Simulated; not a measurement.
**Sb₂S, settings compared**

The input file (plane waves):

```yaml
crystal:
  lattice:
    - [0.0, 3.842967, 3.842967]
    - [3.842967, 0.0, 3.842967]
    - [3.842967, 3.842967, 0.0]
  atoms:
    - { symbol: Sb, position: [0.25, 0.25, 0.25] }
    - { symbol: Sb, position: [0.75, 0.75, 0.75] }
    - { symbol: S, position: [0.0, 0.0, 0.0] }
  symmetry: { tolerance: 0.0003 }
kpoints:
  mp_grid: { grid: [4, 4, 4], shift: [0, 0, 0] }
magnetization:
  spin_polarized: false
scf:
  occupations: { method: fermi_dirac }
hamiltonian:
  pseudopotentials: { kind: paw }
  xc: r2scan
basis:
  ecutwfc: 500
output:
  forces: true
  stress: true
  eigenvalues: true
  write_density: true
  write_potential: true
  elf: true
  volumetric_format: npy
```

The command:

```bash
dft run input.yaml --threads 1 --pin off --max-ram 2560MiB --backend cpu --events-out ev --progress --plain --runs-dir out
```

Origin of the cell: a known structure type with other elements, at an estimated volume, so it need not be a known compound.

The smearing width isn't typed, so it takes its default of 0.1 eV.

Output of this run (shortened):

```
Pseudopotentials: kind: paw
Pseudopotential: Sb, paw, valence charge 15, recommended cutoff 500 eV (meta_gga), Sb.paw
Pseudopotential: S, paw, valence charge 6, recommended cutoff 500 eV (meta_gga), S.paw
Functional definition: r2SCAN
  exchange = r2scan_x(k0 = k0, k1 = k1, a1 = a1)
  correlation = r2scan_c
Crystal: 3 atoms, lattice volume = 113.509 Å³
Basis set: ecut = 500 eV, 2891 PW (Γ), exchange–correlation on 160×160×160 points (64 copies of the dense FFT grid, shifted against one another)
Bands: 22, of which v1, the nominal top of the filled ones, is band 18 counted from 1 (17 counted from 0)
Symmetry: 48 space group operations
Space group: Fm-3m (ITA 225), of the structure as read, at distance tolerance 1.5e-3 Å
[… 7 lines left out …]
Initial density: superposition of atomic densities (neutral atoms: chi_scale 0, normalization atom), corrected by the library's trained network
Functional: x = r2scan, c = r2scan; τ floored in thin density (d = 2e-4 eV/Å³)
SCF iter   1: F=—  HF=-13900.807933 eV  Δρ=3.69e-3  dr2=8.54e-3  dr2_τ=3.67e-3
SCF iter   2: F=—  HF=-13900.823510 eV  Δρ=6.12e-4  dr2=5.02e-4  dr2_τ=4.68e-5
SCF iter   3: F=—  HF=-13900.823622 eV  Δρ=3.91e-4  dr2=3.13e-4  dr2_τ=1.46e-6
SCF iter   4: F=—  HF=-13900.823613 eV  Δρ=1.65e-4  dr2=8.77e-5  dr2_τ=1.19e-7
SCF iter   5: F=—  HF=-13900.823597 eV  Δρ=2.94e-5  dr2=1.49e-6  dr2_τ=2.01e-7
SCF iter   6: F=-13900.823597 eV  HF=-13900.823597 eV  Δρ=5.92e-6  dr2=6.49e-8  dr2_τ=5.58e-10
SCF 1 converged in 6 iterations: F = -13900.823597 eV  dr2 = 6.49e-8
SCF converged after 6 iterations
Free energy (F): -13900.823597 eV
Harris-Foulkes:  -13900.823597 eV  (|F-HF|=5.47e-8)
Internal energy: -13900.665471 eV  (E = F + TS)
E sigma→0 (E₀):  -13900.744534 eV
Entropy (-TS):   -0.158126 eV (-52.709 meV/atom)
Fermi energy:    4.816694 eV
--- Per-component energies (eV) ---
  E_band       = -512.142874
  E_kinetic    = 503.564154
  E_local      = -3899.203411  (includes V_loc(G=0)·N_el)
  E_nonlocal   = 750.967464
  E_hartree    = 1706.999274
  E_xc         = -337.745942
  E_vxc        = -288.874829  (∫ρ·V_xc dr)
  E_paw        = -9809.033157  (= ΣΔE_a)
  E_vpaw       = -1011.273527  (= ΣTr[D̂ρ^β])
  E_aug_tail   = -0.000000  (compensation charges beyond the density's cutoff)
  E_vtau       = 18.680415  (kinetic-family band-sum trace: ∫τ·v_τ [+ j·A + Jᵃ·Aᵃ] dr)
  E_ewald      = -2817.116159
  E_core_change = 0.902307  (= ΣΔE_core)
  E_smearing   = -0.158126  (= −TS)
  Σ components = -13900.823597   (vs F -13900.823597, Δ=0.00e0)
--- Forces (eV/Å), atoms counted from 1 ---
  atom   1  Sb     0.000000    -0.000000     0.000000
  atom   2  Sb     0.000000     0.000000    -0.000000
  atom   3  S     -0.000000     0.000000     0.000000
  max |Σ_I F_I| component: 4.63e-18 eV/Å
--- Stress (GPa, compression-positive) ---
       -8.804067       0.000000      -0.000000
       -0.000000      -8.804067      -0.000000
        0.000000       0.000000      -8.804067
  P = ⅓ Tr σ = -8.8041 GPa (-88.041 kbar)
```

The same input was run again with these changes:

1. `scf.mixing.preconditioner` default → resta; `hamiltonian.xc` r2scan → rpbe
2. `basis.ecutwfc` 500 → "25.7 Ry"; `crystal.symmetry` { tolerance: 0.0003 } → { detect: false }
3. `basis.ecutwfc` 500 → "800 eV"
4. `crystal.atoms` misspelt as Atoms; `scf.max_iter` default → 50

```
 run            end  SCF iterations  P (GPa)  max force component (eV/Å)  moment (μB)  ΔE(σ→0) (meV/atom)
base      converged               6    -8.80                       0.000            –                   0
   1      converged               7    -7.18                       0.000            –                   –
   2      converged               7    -8.80                       0.000            –                3.87
   3      converged               6    -8.80                       0.000            –               -0.77
   4  input refused               0        –                           –            –                   –
```

Energies are compared only where functional, datasets, charge and starting cell are the same.

Not properties of the system: run 2 (too coarse or loose: `basis.ecutwfc` = "25.7 Ry").

Caveats of the base run: no spin-orbit coupling, though heavy elements are present; the k mesh is coarse if the cell is a metal.

Run 1: forces of this functional can be a tenth off on datasets made under PBE.
Run 2: the cutoff lies below the datasets' advice.

Time of the base run: 4 s on 1 thread of AMD EPYC 7R13 Processor (Zen 3) (shared host), peak memory 0.65 GiB, from the program's own first density.
